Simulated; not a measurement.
## AcSb (antiNiAs structure)

Level of theory: DFT, PBEsol, scalar-relativistic, no spin polarisation; plane waves to 600 eV with PAW datasets, 8×8×4 k-mesh, Gaussian smearing of 0.05 eV; PAW files: the program's generated set soft_2.

```
CELL_PARAMETERS angstrom
4.64080 0.00000 0.00000
-2.32040 4.01905 0.00000
0.00000 0.00000 7.97481
ATOMIC_POSITIONS crystal
Ac 0.33333 0.66667 0.25000
Ac 0.66667 0.33333 0.75000
Sb 0.00000 0.00000 0.00000
Sb 0.00000 0.00000 0.50000
```

The cell came from substitution into a structure type; whether the compound takes it is for experiment to say.

The cell is relaxed to zero pressure at this level.

- Space group: P6_3/mmc (No. 194)
- Volume: 37.19 Å³/atom
- f electrons (orthogonalised atomic orbitals): Ac 0.40
- Bulk modulus (Birch–Murnaghan): 52 GPa
- Pressure derivative B0′: 4.6

**Question.** What does PBEsol give for the formation energy from the elements (0 K, uncorrected)?

**Answer.** -1.11 eV/atom.

**Question.** What does PBEsol give for the band gap?

**Answer.** zero (metallic).

Formal charges Ac³⁺, Sb³⁻ balance and leave closed shells on every ion, yet the run finds no gap: the anions' valence bands overlap the cations' empty bands by 0.5 eV on the mesh. A better functional would shrink the overlap, but with one this large it would likely leave a semimetal or metal.

Spin–orbit coupling, which matters for such heavy elements, is left out.

Wall time of the runs with 4 atoms in the input, where recorded: PBEsol fixed-volume relaxation (4 runs), 22 to 29 s each; PBEsol single point, 49 s. They ran on 4 threads (processor not recorded). Launch command: `dft run input.yaml --threads 4 --pin off --max-ram 4096MiB --backend cpu --events-out ev --progress --plain --runs-dir out`. This isn't a like-for-like benchmark. The program was a development build.
